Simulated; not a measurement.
Input:

Ga:
```cif
data_Ga2
_chemical_formula_sum 'Ga2'
_space_group_name_H-M_alt 'P 1'
_space_group_IT_number 1
_cell_length_a 2.73516
_cell_length_b 3.28608
_cell_length_c 4.21198
_cell_angle_alpha 90.000
_cell_angle_beta 108.734
_cell_angle_gamma 90.000
loop_
_space_group_symop_operation_xyz
  'x, y, z'
loop_
_atom_site_label
_atom_site_type_symbol
_atom_site_fract_x
_atom_site_fract_y
_atom_site_fract_z
_atom_site_occupancy
Ga1 Ga 0.86139 0.25000 0.23270 1
Ga2 Ga 0.13861 0.75000 0.76730 1
```

This is the PBEsol-relaxed structure.

All from DFT-PBEsol with PAW potentials, unless another level is named. Estimate the bulk modulus (Birch–Murnaghan fit).

60.6 GPa.

Give the highest zone-centre frequency.

192 cm^-1.

Space group P2_1/m. The first step of the workflow began from a Materials Project structure, measured or hypothetical; the Crystallography Open Database files this formula in space group No. 63, but the cells were not matched. It is not the phase usual at ambient conditions (space group No. 64). The cell lies within 0.15 Å of space group Cmcm, so the lower symmetry may be a remainder of the relaxation. The cell keeps a stress of up to 0.2 GPa. The PBEsol relaxation kept the symmetry of its start; of distortions, only those at the zone centre were tested. As this level gives no gap, phonon frequencies hold no LO–TO term and depend on the k-mesh and smearing (Fermi–Dirac, 0.1 eV here).

Potentials: the earlier of the program's two PAW sets. The files were generated under PBE; for other functionals the program regenerates the frozen cores, and for LDA and PBEsol the local potential too.
